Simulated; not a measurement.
ZrB$_{2}$:
```yaml
crystal:
  lattice:
    - [3.15486, 0.00000, 0.00000]
    - [-1.57743, 2.73219, 0.00000]
    - [0.00000, 0.00000, 3.50704]
  atoms:
    - { symbol: Zr, position: [0.00000, 0.00000, 0.00000] }
    - { symbol: B, position: [0.33333, 0.66667, 0.50000] }
    - { symbol: B, position: [0.66667, 0.33333, 0.50000] }
```

Relaxed with PBEsol. Special points in fractions of this cell's reciprocal vectors: Γ (0.000, 0.000, 0.000); M (0.500, 0.000, 0.000); K (0.333, 0.333, 0.000); A (0.000, 0.000, 0.500); L (0.500, 0.000, 0.500); H (0.333, 0.333, 0.500).

Task: List the band energies nearest the Fermi level at these points for PBEsol (plane waves, PAW).

Result: In eV from the Fermi level; about four levels below and three above (degenerate sets whole), none deeper than 8.9 eV; points with the same levels are listed once.

```csv
k,below,above
Γ,-2.67 -2.67 -2.64 -2.28,3.47 3.47 4.31 4.31
M,-8.45 -3.94 -3.05 -2.75,2.30 2.35 5.04
K,-7.74 -7.74 -7.00 -2.48 -2.48,1.60 1.60 3.19
A,-7.01 -0.95 -0.95,0.30 0.30 0.79 0.79
L,-6.96 -4.67 -4.19 -1.94,3.85 4.17 5.44
H,-8.79 -8.79 -4.92 -2.67 -2.67,4.20 6.23 6.23
```

Space group P6/mmm. The cell was relaxed with PBEsol under the symmetry of its start. The run is not spin-polarised. Spin–orbit coupling is left out wherever it is not named.

Potentials: the earlier of the program's two PAW sets. The files were generated under PBE; for other functionals the program regenerates the frozen cores, and for LDA and PBEsol the local potential too.
